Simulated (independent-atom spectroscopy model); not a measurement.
Simulated primary fluorescence of a thick homogeneous sample (Sherman equation, xraylib cascade cross sections); no secondary enhancement or detector response. Only a fixed set of main lines is modelled (Kα, Kβ; from Sc Lℓ, Lη, Lα, Lβ1-4,6,15, Lγ1-3; from Gd Mα and Mβ, which are rough), and Siegbahn partners within 80 eV are merged at their weighted mean. Lines under 1 keV or 0.3 % are left out. Conditions: 30 keV photons, incidence 60°, take-off 40° from the surface.

**Question.** Which composition gives this spectrum?

```
energy (keV)  relative intensity
       2.422                 1.9
       2.525                 1.2
       2.838                0.34
       9.419                 3.3
      10.731                 8.4
      10.839                75.3
      11.712                 1.6
      12.480                 1.5
      12.691                 8.1
      12.976                23.2
      13.024                69.8
      13.211                 9.3
      15.248                10.9
      15.582                 1.7
      15.709                 2.1
      21.020                52.1
      21.177               100.0
      23.809                33.4
      24.299                 5.8
```

A. Bi₂Pd
B. BiPd₃
C. BiPd
D. Bi₂Pd₅

**Answer.** A. Assignments: 2.422 Bi Mα1,2, 2.525 Bi Mβ, 2.838 Pd Lα1,2, 9.419 Bi Lℓ, 10.731 Bi Lα2, 10.839 Bi Lα1, 11.712 Bi Lη, 12.480 Bi Lβ6, 12.691 Bi Lβ4, 12.976 Bi Lβ2,15, 13.024 Bi Lβ1, 13.211 Bi Lβ3, 15.248 Bi Lγ1, 15.582 Bi Lγ2, 15.709 Bi Lγ3, 21.020 Pd Kα2, 21.177 Pd Kα1, 23.809 Pd Kβ1,3, 24.299 Pd Kβ2. In a thick sample the intensity ratios also depend on absorption in the matrix, so the composition follows only by matching a full calculation.
